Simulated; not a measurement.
CuAu (L1₀ or tetragonal B2, space group No. 123) at seven volumes, LDA in a plane-wave PAW code, shape and atoms relaxed at each. One row is withheld.

```csv
V (Å³/atom),P (GPa)
12.535,22.98
12.948,?
13.361,6.17
13.775,0.03
14.188,-5.14
14.601,-9.44
15.014,-12.99
```

Task: Fit the shown pressures and predict the withheld one.

Result: P = (3/2)B₀(x^(7/2) − x^(5/2))[1 + (3/4)(B′ − 4)(x − 1)] with x = (V₀/V)^(2/3). Least squares on the six rows gives V₀ = 13.774 Å³/atom, B₀ = 189 GPa, B′ = 5.35. At V = 12.948, x = 1.0421 and P = 13.79 GPa. The run itself gave 13.80 GPa.

The relaxed shape doesn't change smoothly: from 13.775 to 13.361 Å³/atom, c drops from 3.60 to 3.40 Å while a grows from 2.77 to 2.80 Å. The three smallest volumes thus lie on another branch of shapes than the rest. The fit runs across both, so it interpolates the pressures, but its B₀ and B′ belong to neither branch alone. Each volume was run from one starting shape on one k-mesh (15 × 15 × 11), so the jump may be numerical and isn't evidence of a transition in CuAu under pressure.

Space group P4/mmm (L1₀ or tetragonal B2). Symmetry was held in the LDA relaxation; of distortions, only those at the zone centre were tested. The run is not spin-polarised. Spin–orbit coupling is left out wherever it is not named.

Potentials: the earlier of the program's two PAW sets. The files were generated under PBE; for other functionals the program regenerates the frozen cores, and for LDA and PBEsol the local potential too.
